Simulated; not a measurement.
With plane-wave PAW r²SCAN, HfO2 in the fluorite structure (Fm-3m) relaxes to a = 5.059 Å. Hf has 8 nearest neighbours from 2.19 Å (cubic); O has 4 nearest neighbours from 2.19 Å (tetrahedral). Its formation energy from the elements is -3.69 eV/atom, with no fitted shifts.

It is gapped at this level: 4.30 eV (direct). The valence maximum lies at X and the conduction minimum at X (3 equivalent valleys). The screened hybrid HSE06 puts the gap at 5.41 eV. Gap from r²SCAN with spin–orbit coupling: 4.30 eV. The electron mass is 0.76, 0.76, 1.2 mₑ (principal values). The hole mass is 0.28, 2.9, 2.9 mₑ (principal values).

The bulk modulus is 271 GPa. The relaxed-ion elastic constants in GPa are C11 = 599, C12 = 107, C44 = 74.0. The elastic constants imply a Debye temperature near 508 K. Perturbation theory gives ε∞ = 4.91. Letting the ions move raises it to ε0 = 35.0. Born charges are Hf +5.51, O -2.75 e. The phonon dispersion is unstable, down to 180i cm⁻¹. Without the LO–TO term the highest mode at Γ lies at 593 cm⁻¹. Bader charges are Hf +2.77, O -1.39 e.

This is a known high-temperature phase of the composition, computed here at zero pressure and temperature. The cell was relaxed with r²SCAN under the symmetry of its start. No spin polarisation was allowed. The references are the lowest solids computed at this level, not always the standard phases (solids in place of the gases). Spin–orbit coupling is left out wherever it is not named.

Potentials: the earlier of the program's two PAW sets. The files were generated under PBE; for other functionals the program regenerates the frozen cores, and for LDA and PBEsol the local potential too.
